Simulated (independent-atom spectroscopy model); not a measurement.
**Angle-resolved photoemission from 0.44 nm IrO₂ on SiC**

Calculated: angle-resolved photoelectron peak ratio of a uniform film on a substrate, with effective attenuation lengths from TPP-2M inelastic mean free paths (nominal band gaps) corrected for elastic scattering by the single-scattering albedo, Dirac-Hartree-Slater cross sections, magic-angle geometry in the dipole approximation. Angles are from the surface normal. Film IrO₂ (10.66 g/cm³) on SiC (3.21 g/cm³), photon energy 1486.7 eV, peaks Ir 4d5/2 (film) and C 1s (substrate).

Attenuation lengths: 1.38 nm for the film peak in the film, 1.39 nm for the substrate peak in the film and 2.32 nm in the substrate.

The ratio is R = R∞·[1 − exp(−d/(L_f cos θ))]/exp(−d/(L_s cos θ)), with L_f and L_s the first two lengths and R∞ = 3.880 the ratio of the bulk signals, which holds the third.

| emission angle (°) | film/substrate ratio |
| --- | --- |
| 0 | 1.45 |
| 10 | 1.48 |
| 20 | 1.56 |
| 30 | 1.72 |
| 40 | 1.99 |
| 45 | 2.20 |
| 50 | 2.48 |
| 55 | 2.87 |
